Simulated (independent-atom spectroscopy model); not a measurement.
# Angle-resolved photoemission from 0.35 nm TiN on Al₂O₃

Calculated: angle-resolved photoelectron peak ratio of a uniform film on a substrate, with effective attenuation lengths from TPP-2M inelastic mean free paths (nominal band gaps) corrected for elastic scattering by the single-scattering albedo, Dirac-Hartree-Slater cross sections, magic-angle geometry in the dipole approximation. Angles are from the surface normal. Film TiN (4.63 g/cm³) on Al₂O₃ (3.95 g/cm³), photon energy 9251.7 eV, peaks Ti 1s (film) and Al 1s (substrate).

Attenuation lengths: 5.97 nm for the film peak in the film, 9.97 nm for the substrate peak in the film and 12.7 nm in the substrate.

The ratio is R = R∞·[1 − exp(−d/(L_f cos θ))]/exp(−d/(L_s cos θ)), with L_f and L_s the first two lengths and R∞ = 3.286 the ratio of the bulk signals, which holds the third.

```
emission angle (°)  film/substrate ratio
                 0                 0.194
                10                 0.197
                20                 0.206
                30                 0.224
                40                 0.254
                45                 0.275
                50                 0.303
                55                 0.340
```
